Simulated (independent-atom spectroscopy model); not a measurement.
Simulated: angle-resolved photoelectron peak ratio of a uniform film on a substrate, with effective attenuation lengths from TPP-2M inelastic mean free paths (nominal band gaps) corrected for elastic scattering by the single-scattering albedo, Dirac-Hartree-Slater cross sections, magic-angle geometry in the dipole approximation. Angles are from the surface normal. Film TiN (4.8 g/cm³) on SrTiO₃ (5.12 g/cm³), photon energy 9251.7 eV, peaks N 1s (film) and Sr 2s (substrate).

Attenuation lengths: 11.1 nm for the film peak in the film, 9.10 nm for the substrate peak in the film and 9.01 nm in the substrate.

Question: The model is R = R∞·[1 − exp(−d/(L_f cos θ))]/exp(−d/(L_s cos θ)), with L_f and L_s the lengths of the film and substrate peaks in the film, and R∞ = 0.08728 the ratio of the two bulk signals. How thick is the film?

| emission angle (°) | film/substrate ratio |
| --- | --- |
| 0 | 0.0358 |
| 10 | 0.0365 |
| 20 | 0.0387 |
| 30 | 0.0430 |
| 40 | 0.0504 |
| 45 | 0.0561 |
| 50 | 0.0639 |
| 55 | 0.0750 |

Answer: d = 3.6 nm. At normal emission 1 − exp(−d/L_f) = 0.276 and exp(−d/L_s) = 0.673, which gives R ≈ 0.0358.
